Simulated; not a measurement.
AlP in space group P6_422 (No. 181; Al on 3c, P on 3d) at seven volumes, the unnamed program at the PBE level (PAW), shape and atoms relaxed at each. One row is withheld.

| V (Å³/atom) | P (GPa) | gap on the k-mesh (eV) |
|---|---|---|
| 16.926 | 10.39 | 0.79 |
| 17.484 | ? | ? |
| 18.041 | 2.94 | 0.92 |
| 18.599 | 0.00 | 0.95 |
| 19.157 | -2.51 | 0.98 |
| 19.715 | -4.66 | 1.01 |
| 20.273 | -6.49 | 1.03 |

Fit the shown pressures and predict the withheld one.

P = (3/2)B₀(x^(7/2) − x^(5/2))[1 + (3/4)(B′ − 4)(x − 1)] with x = (V₀/V)^(2/3). Least squares on the six rows gives V₀ = 18.599 Å³/atom, B₀ = 90.3 GPa, B′ = 4.21. At V = 17.484, x = 1.0421 and P = 6.36 GPa. The run itself gave 6.38 GPa.

Do the same for the gap.

A parabola in y = ln(V/V₀) gives E_g = 0.95 + (1.3)y + (-5)y² eV; at y = -0.0618 the fit, with unrounded coefficients, gives 0.86 eV. The run gave 0.88 eV.

The start of the workflow was typed in or built on a structure type; neither database checked (COD, Materials Project) lists it. It is not the phase usual at ambient conditions (space group No. 216). The start had the lower symmetry P3_121 (No. 152), and the PBE relaxation brought it to P6_422 within a small tolerance; its stability against distortions is not shown here.

Potentials: the later of the program's two PAW sets.
